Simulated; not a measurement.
A run. Input:

Input:
```yaml
crystal:
  lattice:
    - [6.8441107141, 0.0, 0.0]
    - [0.0, 6.8441107141, 0.0]
    - [0.0, 0.0, 27.0]
  periodic: [true, true, false]
  atoms:
    - { symbol: Sn, position: [0.7899058259, 0.5, 0.5097068503] }
    - { symbol: Sn, position: [0.2100941741, 0.5, 0.5097068503] }
    - { symbol: Sn, position: [0.5, 0.7899058259, 0.4902931497] }
    - { symbol: Sn, position: [0.5, 0.2100941741, 0.4902931497] }
kpoints:
  mp_grid: { grid: [10, 10, 1] }
basis: { xc_grid: 2 }
hamiltonian:
  xc: pbe
  pseudopotentials: { kind: paw }
scf:
  occupations: { method: gaussian, width: 0.1 }
relax:
  f_tol: 0.002
  max_steps: 80
  cell: { stress_2d_tol: 0.01 }
output:
  eigenvalues: true
```

Output (shortened):

```
Pseudopotential: Sn, paw, valence charge 14
Functional definition: PBE
Crystal: 4 atoms, lattice volume = 1264.730 Å³
Basis set: ecut = 420 eV, 24767 PW (Γ), exchange–correlation on 96×96×384 points (8 copies of the dense FFT grid, shifted against one another)
Bands: 34, of which v1, the nominal top of the filled ones, is band 28 counted from 1 (27 counted from 0)
Symmetry: 8 space group operations
Space group: P-4m2 (ITA 115), of the structure as read, at distance tolerance 1.1e-4 Å
k-points: 21 of 100
SCF 1 converged in 7 iterations: F = -24094.116887 eV  dr2 = 3.35e-8
relax step   1: F+E_penalty+E_count = -24094.11688674 eV  Δ(F+E_penalty+E_count) = +0.000e0 eV  max|allowed force component| = 2.436e-2 eV/Å  Δτ_max = 0.0000 Å  P = -0.055 N/m  Ω = 1264.730 Å³  fix = [c, alpha, beta]  reactions: c +0.000 N/m  (7 SCF iters, …
Crystal: 4 atoms, lattice volume = 1261.506 Å³
Basis set: ecut = 420 eV, 24687 PW (Γ), exchange–correlation on 96×96×384 points (8 copies of the dense FFT grid, shifted against one another)
SCF 2 converged in 5 iterations: F = -24094.117910 eV  dr2 = 2.90e-8
relax step   2: F+E_penalty+E_count = -24094.11791020 eV  Δ(F+E_penalty+E_count) = -1.023e-3 eV  max|allowed force component| = 1.101e-2 eV/Å  Δτ_max = 0.0121 Å  P = -0.060 N/m  Ω = 1261.506 Å³  energy of the carried Pulay correction = +5.758e-5 eV  fix = [c, …
Crystal: 4 atoms, lattice volume = 1253.097 Å³
Basis set: ecut = 420 eV, 24479 PW (Γ), exchange–correlation on 96×96×384 points (8 copies of the dense FFT grid, shifted against one another)
SCF 3 converged in 7 iterations: F = -24094.119086 eV  dr2 = 8.02e-10
relax step   3: F+E_penalty+E_count = -24094.11908567 eV  Δ(F+E_penalty+E_count) = -1.175e-3 eV  max|allowed force component| = 5.816e-3 eV/Å  Δτ_max = 0.0294 Å  P = -0.033 N/m  Ω = 1253.097 Å³  energy of the carried Pulay correction = +2.084e-4 eV  fix = [c, …
Crystal: 4 atoms, lattice volume = 1250.843 Å³
Basis set: ecut = 420 eV, 24439 PW (Γ), exchange–correlation on 96×96×384 points (8 copies of the dense FFT grid, shifted against one another)
SCF 4 converged in 6 iterations: F = -24094.119242 eV  dr2 = 8.30e-10
relax step   4: F+E_penalty+E_count = -24094.11924187 eV  Δ(F+E_penalty+E_count) = -1.562e-4 eV  max|allowed force component| = 3.342e-3 eV/Å  Δτ_max = 0.0013 Å  P = -0.010 N/m  Ω = 1250.843 Å³  energy of the carried Pulay correction = +2.490e-4 eV  fix = [c, …
Crystal: 4 atoms, lattice volume = 1249.985 Å³
SCF 5 converged in 6 iterations: F = -24094.119261 eV  dr2 = 3.32e-10
relax step   5: F+E_penalty+E_count = -24094.11926105 eV  Δ(F+E_penalty+E_count) = -1.918e-5 eV  max|allowed force component| = 4.586e-3 eV/Å  Δτ_max = 0.0021 Å  P = +0.005 N/m  Ω = 1249.985 Å³  energy of the carried Pulay correction = +2.645e-4 eV  fix = [c, …
Crystal: 4 atoms, lattice volume = 1250.051 Å³
SCF 6 converged in 5 iterations: F = -24094.119267 eV  dr2 = 7.13e-10
relax step   6: F+E_penalty+E_count = -24094.11926695 eV  Δ(F+E_penalty+E_count) = -5.906e-6 eV  max|allowed force component| = 1.687e-4 eV/Å  Δτ_max = 0.0014 Å  P =  0.000 N/m  Ω = 1250.051 Å³  energy of the carried Pulay correction = +2.633e-4 eV  fix = [c, …
Crystal: 4 atoms, lattice volume = 1250.051 Å³
SCF 7 converged in 6 iterations: F = -24094.119006 eV  dr2 = 9.74e-13
relax step   7: F+E_penalty+E_count = -24094.11900620 eV  Δ(F+E_penalty+E_count) = +2.607e-4 eV  max|allowed force component| = 2.088e-4 eV/Å  Δτ_max = 0.0000 Å  P =  0.000 N/m  Ω = 1250.051 Å³  fix = [c, alpha, beta]  reactions: c  0.000 N/m  stress off …
SCF converged after 6 iterations
Stability not checked: this state was not tested for a lower state beside it, because too few of the mixer's solves of this state at the end of the SCF gave a …
Free energy (F): -24094.119006 eV
Harris-Foulkes:  -24094.119006 eV  (|F-HF|=7.64e-11)
Internal energy: -24094.097984 eV  (E = F + TS)
E sigma→0 (E₀):  -24094.108495 eV
Entropy (-TS):   -0.021022 eV (-5.256 meV/atom)
Fermi energy:    -4.365032 eV
--- Per-component energies (eV) ---
  E_band       = -1162.044665
  E_kinetic    = 742.178316
  E_local      = -42458.354197  (includes V_loc(G=0)·N_el)
  E_nonlocal   = -129.791961
  E_hartree    = 21240.243213
  E_xc         = -1526.030357
  E_vxc        = -378.024073  (∫ρ·V_xc dr)
  E_paw        = -16543.494431  (= ΣΔE_a)
  E_vpaw       = -1418.539101  (= ΣTr[D̂ρ^β])
  E_aug_tail   = -0.000002  (compensation charges beyond the density's cutoff)
  E_ewald      = 14581.151435
  E_smearing   = -0.021022  (= −TS)
  E_closure    = 0.000000  (closes the sum)
  Σ components = -24094.119006   (vs F -24094.119006, Δ=0.00e0)
--- Forces (eV/Å), atoms counted from 1 ---
  atom   1  Sn    -0.00004403     0.00000000     0.00020877
  atom   2  Sn     0.00004403     0.00000000     0.00020877
  atom   3  Sn     0.00000000    -0.00004403    -0.00020877
  atom   4  Sn     0.00000000     0.00004403    -0.00020877
  max |Σ_I F_I| component: 5.90e-16 eV/Å
--- 2D stress c σ (N/m, compression-positive) ---
       -0.000133       0.000000       0.000000
        0.000000      -0.000133       0.000000
        0.000000       0.000000       0.000000
  P = ½ c Tr σ = -0.0001 N/m
--- Band table (eV; the first three rows and the last of 21) ---
  k-point 0: bands = ["-25.9636", "-25.8744", "-25.8476", "-25.8476", "-25.8336", "-25.7912", "-25.7356", "-25.7356", "-25.7318", "-25.7287", "-25.6855", "-25.6213", "-25.6192", "-25.6170", "-25.6170", "-25.5884", "-25.5884", "-25.5303", "-25.5303", …
  k-point 1: bands = ["-25.9602", "-25.8851", "-25.8503", "-25.8369", "-25.8320", "-25.7905", "-25.7416", "-25.7359", "-25.7293", "-25.7275", "-25.6841", "-25.6227", "-25.6218", "-25.6173", "-25.6164", "-25.5881", "-25.5857", "-25.5298", "-25.5288", …
  k-point 2: bands = ["-25.9505", "-25.9013", "-25.8577", "-25.8275", "-25.8213", "-25.7890", "-25.7495", "-25.7364", "-25.7324", "-25.7242", "-25.6789", "-25.6263", "-25.6260", "-25.6180", "-25.6150", "-25.5896", "-25.5788", "-25.5280", "-25.5248", …
  k-point 20: bands = ["-25.9677", "-25.8761", "-25.8761", "-25.7874", "-25.7874", "-25.7701", "-25.7575", "-25.7575", "-25.7475", "-25.7102", "-25.6841", "-25.6430", "-25.6377", "-25.6377", "-25.6047", "-25.5701", "-25.5602", "-25.5602", "-25.5181", …
--- Relaxed structure (6 steps of the walk, 6 accepted, 1 SCFs on fresh bases) ---
  F+E_penalty+E_count = -24094.11900620 eV   max|allowed force component| = 2.088e-4 eV/Å   (the final SCF, on the basis selected at the relaxed cell)
  cell:  # Å, volume = 1250.0514 Å³
    - [6.804278052391736, 0.0, -3.4286370149925936e-129]
    - [0.0, 6.804278052391736, 0.0]
    - [-1.352596462445938e-128, 0.0, 27.0]
  atoms:
    - { symbol: Sn, position: [0.7898660396149789, 0.5, 0.5111644429667552] }
    - { symbol: Sn, position: [0.21013396038502127, 0.5, 0.5111644429667552] }
    - { symbol: Sn, position: [0.5, 0.7898660396149789, 0.48883555703324477] }
    - { symbol: Sn, position: [0.5, 0.21013396038502127, 0.48883555703324477] }
```

Cost: around 9 core-minutes (rough) on shared cores.

The layer was typed in or built on a layer type; whether it exists free-standing was not checked. The PBE relaxation kept the symmetry of its start; its stability against distortions is not shown here. Scalar-relativistic: spin–orbit coupling is off unless named, which matters more the heavier the elements.

Potentials: the later of the program's two PAW sets.

The program is a plane-wave DFT code.
